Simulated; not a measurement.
Te$_{2}$Mo:
```
CELL_PARAMETERS angstrom
      1.75394     1.01264     7.34049
     -1.75394     1.01264     7.34049
      0.00000    -2.02528     7.34049
ATOMIC_POSITIONS crystal
  Mo 0.00000 0.00000 0.00000
  Te 0.24876 0.24876 0.24876
  Te 0.75124 0.75124 0.75124
```

Relaxed with PBE. Special points in fractions of this cell's reciprocal vectors: Γ (0.000, 0.000, 0.000); T (0.500, 0.500, 0.500); H2 (0.821, 0.179, 0.500); H0 (0.500, -0.179, 0.179); L (0.500, 0.000, 0.000); S0 (0.340, -0.340, 0.000); S2 (0.660, 0.000, 0.340); F (0.500, 0.000, 0.500).

List the band energies nearest the Fermi level at these points for the unnamed program at the PBE level (PAW).

In eV from the Fermi level; about four levels below and three above (degenerate sets whole), none deeper than 8.9 eV; points with the same levels are listed once.

| k | below | above |
|---|---|---|
| Γ | -1.59 -1.51 -0.72 -0.72 | 1.48 1.48 3.47 3.47 |
| T | -2.38 -2.38 -0.74 -0.72 -0.72 | 1.36 1.36 3.61 3.61 |
| H2 | -3.86 -3.00 -2.92 -0.07 | 0.37 0.65 2.32 |
| L | -2.84 -2.31 -1.81 -0.52 | 0.73 1.16 2.56 |
| S0 | -3.83 -3.07 -2.90 -0.04 | 0.36 0.64 2.26 |
| F | -2.78 -2.43 -1.95 -0.74 | 0.73 0.95 3.14 |

Space group R-3m. A made-up cell: these elements were put on the sites of a structure type; neither database checked (COD, Materials Project) lists it. It is not the phase usual at ambient conditions (space group No. 194). The cell was relaxed with PBE under the symmetry of its start; whether a distortion lowers the energy is not shown. No spin polarisation was allowed. A crystal of weakly bound layers computed without a dispersion correction: the cell and the soft elastic constants depend strongly on that. Spin–orbit coupling is left out wherever it is not named.

Potentials: the later of the program's two PAW sets.
